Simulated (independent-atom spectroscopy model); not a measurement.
**X-ray reflectivity of IrO₂ / V / In / InP**

Simulated: specular X-ray reflectivity by Parratt recursion with Névot-Croce roughness and Henke factors; no beam divergence or background; θ is the grazing angle of incidence, not 2θ. Photon energy 8047.8 eV; layers from the top.

```
layer  density (g/cm³)  thickness (nm)  roughness of its top (nm)
 IrO₂            11.26            33.5                       0.15
    V             5.93            3.27                       0.39
   In             6.91            46.8                       0.78
  InP             4.81       substrate                       0.61
```

```
θ (°)  log₁₀ R
 0.06    -0.01
 0.07    -0.01
 0.08    -0.01
 0.09    -0.01
  0.1    -0.02
 0.11    -0.02
 0.12    -0.02
 0.13    -0.02
 0.14    -0.02
 0.15    -0.02
 0.16    -0.03
 0.17    -0.03
 0.18    -0.03
 0.19    -0.03
  0.2    -0.03
 0.21    -0.04
 0.22    -0.04
 0.23    -0.04
 0.24    -0.04
 0.25    -0.05
 0.26    -0.05
 0.27    -0.05
 0.28    -0.06
 0.29    -0.06
  0.3    -0.06
 0.31    -0.07
 0.32    -0.07
 0.33    -0.08
 0.34    -0.08
 0.35    -0.09
 0.36    -0.10
 0.37    -0.11
 0.38    -0.12
 0.39    -0.14
  0.4    -0.16
 0.41    -0.18
 0.42    -0.23
 0.43    -0.30
 0.44    -0.42
 0.45    -0.56
```

The reflectivity stays below one half from 0.44° on. Away from its ends the grid shows no minima deeper than 0.02 in log₁₀ R, and log₁₀ R is -0.6 at 0.45°.
